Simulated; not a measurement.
antiAuCu3-structured Cm3Co

The computed numbers are results of PBEsol, scalar-relativistic (collinear spin) in a plane-wave PAW code at 420 eV, Γ-centred 8×8×8 mesh, 0.05 eV Gaussian smearing. The datasets are the program's generated set soft_2.

```
Cm Co
1.0
     4.55799    0.00000    0.00000
     0.00000    4.55799    0.00000
     0.00000    0.00000    4.55799
Cm Co
3 1
Direct
  0.00000 0.50000 0.50000
  0.50000 0.50000 0.00000
  0.50000 0.00000 0.50000
  0.00000 0.00000 0.00000
```

The start was a prototype's sites filled with these elements, not a measured cell.

Magnetic state: ferromagnetic, site spin moments Cm 6.71; Co 1.15 μB.

At this volume the pressure is -3.1 GPa, so the search was stopped short, and this level's equilibrium lies at a smaller volume.

Path: Γ–X–M–Γ–R–X | R–M, with Γ = (0.000, 0.000, 0.000), X = (0.000, 0.500, 0.000), M = (0.500, 0.500, 0.000), R = (0.500, 0.500, 0.500) in reciprocal vectors of the calculation's cell.

Problem. Is it a metal or an insulator, and if it has a gap, where are the band edges on this path?

Solution. A metal: bands cross the Fermi level.

Levels between -3 and 5 eV from the Fermi level at the path's named points:
```tsv
point	spin	below E_F (eV)	above E_F (eV)
Γ	up	-2.92 -2.92 -2.84 -2.84 -2.84 -2.83 -2.83 -2.83 -2.78 -2.78 -2.78 -2.52 -2.52 -2.52 -2.44 -2.44 -2.44 -2.40 -2.40 -2.40 -2.31 -2.31 -2.23 -2.23 -2.23 -0.47 -0.47 -0.47	0.16 0.16 4.09 4.09 4.09 4.56 4.56 4.56
Γ	down	-2.11 -2.11 -1.42 -1.42 -1.42	0.19 0.60 0.60 0.60 0.76 0.76 0.76 0.82 0.82 0.82 0.83 0.83 0.83 1.19 1.19 1.19 1.32 1.32 1.36 1.36 1.36 1.44 1.44 1.61 1.61 1.61
X	up	-2.98 -2.94 -2.90 -2.90 -2.87 -2.82 -2.74 -2.74 -2.68 -2.68 -2.65 -2.65 -2.65 -2.55 -2.55 -2.49 -2.47 -2.47 -2.31 -1.68 -1.58 -1.54 -1.33 -1.33 -1.09 -0.55	0.01 0.01 1.81 2.44 2.48 2.48 3.13 3.60 4.17 4.33 4.33
X	down	-2.83 -1.29 -1.09 -0.99 -0.62 -0.54 -0.54 -0.25	0.20 0.20 0.21 0.67 0.76 0.76 0.77 0.85 0.85 0.96 0.96 1.05 1.11 1.11 1.13 1.13 1.33 1.44 1.45 1.45 1.74 1.74 1.81 3.20 3.85 4.20 4.20 4.96
M	up	-2.95 -2.95 -2.93 -2.93 -2.90 -2.79 -2.71 -2.71 -2.62 -2.62 -2.60 -2.58 -2.50 -2.37 -2.37 -2.24 -2.23 -1.92 -1.92 -1.74 -1.73 -1.42 -1.35 -1.35 -1.20 -0.46	0.22 0.41 0.41 0.71 2.66 2.66 3.47 3.47 3.55 3.87
M	down	-2.07 -1.12 -1.12 -1.07 -0.76 -0.69 -0.59 -0.59 -0.36 -0.22	0.03 0.03 0.56 0.56 0.66 0.75 0.77 0.95 1.00 1.02 1.02 1.19 1.19 1.23 1.38 1.38 1.45 1.58 1.65 1.70 1.99 2.25 2.25 2.26 4.40 4.40 4.89 4.89 4.91
R	up	-2.95 -2.95 -2.84 -2.84 -2.84 -2.43 -2.43 -2.43 -2.39 -2.39 -2.39 -2.27 -2.27 -2.23 -2.23 -2.23 -2.08 -1.44 -1.44 -0.90 -0.90 -0.90	1.57 1.57 1.57 2.18 2.18 2.18 3.79 3.79 3.79 4.18
R	down	-2.15 -2.15 -2.15 -0.40 -0.40	0.01 0.24 0.24 0.24 0.30 0.30 0.30 0.62 0.62 0.62 0.67 0.67 1.17 1.17 1.17 1.38 1.38 1.38 1.52 1.52 1.62 1.62 1.62 1.79 2.92 2.92 2.92 3.15 3.15 3.15
```

Without a U the 5f levels of Cm lie too near the Fermi level, so their share of the states there, and what hangs on it, is overstated. For elements this heavy, spin–orbit coupling would shift levels and gaps; it isn't included here. The run wasn't fully tested for a lower electronic state. Site moments are of spin, integrated over atomic spheres. No antiparallel order was tried.

Time and hardware: the run behind this (4 atoms in its input, 3 SCF iterations) took 43 s of wall time on 4 threads (processor not recorded). The program was a development build.
